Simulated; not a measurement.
An input:

Input:
```yaml
crystal:
  lattice:
    - [4.7117646856, 0.0, 0.0]
    - [0.0, 11.8669502074, 0.0]
    - [0.0, 0.0, 4.9720957043]
  atoms:
    - { symbol: Hf, position: [0.5, 0.3317453896, 0.75] }
    - { symbol: Hf, position: [0.5, 0.6682546104, 0.25] }
    - { symbol: Hf, position: [0.0, 0.1682546104, 0.25] }
    - { symbol: Hf, position: [0.0, 0.8317453896, 0.75] }
    - { symbol: Ti, position: [0.5, 0.0713739884, 0.75] }
    - { symbol: Ti, position: [0.5, 0.9286260116, 0.25] }
    - { symbol: Ti, position: [0.0, 0.4286260116, 0.25] }
    - { symbol: Ti, position: [0.0, 0.5713739884, 0.75] }
    - { symbol: O, position: [0.7313651308, 0.0537650524, 0.4264969333] }
    - { symbol: O, position: [0.2686348692, 0.9462349476, 0.5735030667] }
    - { symbol: O, position: [0.7686348692, 0.4462349476, 0.9264969333] }
    - { symbol: O, position: [0.2313651308, 0.5537650524, 0.0735030667] }
    - { symbol: O, position: [0.2313651308, 0.4462349476, 0.5735030667] }
    - { symbol: O, position: [0.7686348692, 0.5537650524, 0.4264969333] }
    - { symbol: O, position: [0.2686348692, 0.0537650524, 0.0735030667] }
    - { symbol: O, position: [0.7313651308, 0.9462349476, 0.9264969333] }
    - { symbol: O, position: [0.7797893232, 0.6877321354, 0.9163579784] }
    - { symbol: O, position: [0.2202106768, 0.3122678646, 0.0836420216] }
    - { symbol: O, position: [0.7202106768, 0.8122678646, 0.4163579784] }
    - { symbol: O, position: [0.2797893232, 0.1877321354, 0.5836420216] }
    - { symbol: O, position: [0.2797893232, 0.8122678646, 0.0836420216] }
    - { symbol: O, position: [0.7202106768, 0.1877321354, 0.9163579784] }
    - { symbol: O, position: [0.2202106768, 0.6877321354, 0.5836420216] }
    - { symbol: O, position: [0.7797893232, 0.3122678646, 0.4163579784] }
kpoints:
  mp_grid: { grid: [6, 3, 6] }
  band_path:
    path:
      - [[0.0, 0.0, 0.0], [0.5, 0.0, 0.0], [0.5, 0.5, 0.0], [0.0, 0.5, 0.0], [0.0, 0.0, 0.0], [0.0, 0.0, 0.5], [0.5, 0.0, 0.5], [0.5, 0.5, 0.5], [0.0, 0.5, 0.5], [0.0, 0.0, 0.5]]  # Γ-X-S-Y-Γ-Z-U-R-T-Z
      - [[0.5, 0.0, 0.0], [0.5, 0.0, 0.5]]  # X-U
      - [[0.0, 0.5, 0.0], [0.0, 0.5, 0.5]]  # Y-T
      - [[0.5, 0.5, 0.0], [0.5, 0.5, 0.5]]  # S-R
      - [VBM, CBM]
    npoints: 5
basis: { xc_grid: 2 }
hamiltonian:
  xc: pbe
  pseudopotentials: { kind: paw }
scf:
  n_extra_bands: 40
  convergence: { dr2_threshold: 0.0000000001 }
  occupations: { method: fixed }
checkpoint: { write: static.run }
output:
  forces: true
  stress: true
  eigenvalues: true
  cutoff_correction: 700 eV
  dos:
    e_range: [-15.0, 12.0]
    de: 0.05
    nscf_kmesh: { grid: [9, 4, 9] }
    projected: { site_lists: { cell: [Hf, O, Ti] } }
```

How many symmetry operations and irreducible k-points will the run report?

8 operations, 32 of 108 k-points.

With a cutoff of 420 eV, how many plane waves at Γ?

5433.

It took roughly 20 core-minutes on shared server cores.

Space group Pbcn. The start of the workflow was typed in or built on a structure type; neither database checked (COD, Materials Project) lists it. Whether it is the stable phase at ambient conditions was not checked. The PBE relaxation kept the symmetry of its start; whether a distortion lowers the energy is not shown. The run is not spin-polarised. Scalar-relativistic: spin–orbit coupling is off unless named, which matters more the heavier the elements.

Potentials: the later of the program's two PAW sets.

The program is a plane-wave DFT code.
